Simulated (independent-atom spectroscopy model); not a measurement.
Model calculation of the specular X-ray reflectivity by Parratt recursion with Névot-Croce roughness and Henke factors; no beam divergence or background; θ is the grazing angle of incidence, not 2θ. Photon energy 6930.3 eV (λ = 1.7890 Å).

Question: A film of NiO lies on SiC (density 3.21 g/cm³, roughness 0.35 nm). What thickness, density and surface roughness give this curve?

```tsv
θ (°)	log₁₀ R
0.07	0.00
0.09	0.00
0.11	-0.01
0.13	-0.01
0.15	-0.01
0.17	-0.01
0.19	-0.01
0.21	-0.01
0.23	-0.01
0.25	-0.01
0.27	-0.02
0.29	-0.02
0.31	-0.02
0.33	-0.03
0.35	-0.03
0.37	-0.04
0.39	-0.05
0.41	-0.11
0.43	-0.56
0.45	-0.73
0.47	-0.90
0.49	-0.87
0.51	-1.71
0.53	-1.15
0.55	-1.22
0.57	-2.01
0.59	-1.63
0.61	-1.43
0.63	-1.81
0.65	-2.45
0.67	-1.82
0.69	-1.75
0.71	-2.20
0.73	-2.78
0.75	-2.11
0.77	-2.01
0.79	-2.38
0.81	-3.19
0.83	-2.48
0.85	-2.25
0.87	-2.47
0.89	-3.30
0.91	-2.98
0.93	-2.53
0.95	-2.57
0.97	-3.10
0.99	-3.76
1.01	-2.90
1.03	-2.73
1.05	-2.97
1.07	-3.94
1.09	-3.51
1.11	-2.99
1.13	-2.99
1.15	-3.45
1.17	-4.78
1.19	-3.45
1.21	-3.16
1.23	-3.30
1.25	-4.03
```

Answer: The curve was made with thickness 51.6 nm, density 6.55 g/cm³ and roughness 0.85 nm. In a fit the fringe spacing fixes the thickness, the fringe contrast, and the critical angle where the film's is the higher one, the density, and the decay at high angle the roughness. Three successive clear minima on this grid, from 0.99° to 1.17°, give λ/(2Δsin θ) ≈ 57 nm without a refraction correction.
